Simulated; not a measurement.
Na₂Se (anti-fluorite)

```xyz
3
Lattice="0.0000 3.3221 3.3221 3.3221 0.0000 3.3221 3.3221 3.3221 0.0000" Properties=species:S:1:pos:R:3 pbc="T T T"
Na     1.6611     1.6611     1.6611
Na     4.9832     4.9832     4.9832
Se     0.0000     0.0000     0.0000
```

A phonon eigenvector at Γ is frozen into this cell: atom i moves by Q times the vector below, so Q is the largest atomic displacement, in Å. The cell is held. It is one choice among 3 degenerate patterns.

```
atom      x      y       z
----  -----  -----  ------
Na1   0.000  0.000   1.000
Na2   0.000  0.000  -1.000
```

Atoms not listed stay in place.

All values below come from LDA (plane waves to 420 eV, PAW, scalar-relativistic). k mesh 9×9×9 (Γ-centred), Fermi-Dirac smearing 0.05 eV. Na2Se was relaxed with its symmetry unable to fall.

```tsv
Q (Å)	−dE/dQ from forces (eV/Å)
-0.180	1.076
-0.150	0.885
-0.120	0.700
-0.090	0.520
-0.060	0.345
-0.030	0.172
0.000	0.000
0.030	-0.172
0.060	-0.345
0.090	-0.520
0.120	-0.700
0.150	-0.885
0.180	-1.076
```

Task: What harmonic wavenumber does the curvature at Q = 0 give?

Result: 184 cm⁻¹. E″ = 5.72 eV/Å², M = Σ mᵢ|uᵢ|² = 46.0 u, ν̃ = 521.5·√(|E″|/M).

(For displaced atoms, the force is minus the slope of the energy, and its curvature is a force constant, which sets phonon frequencies.)
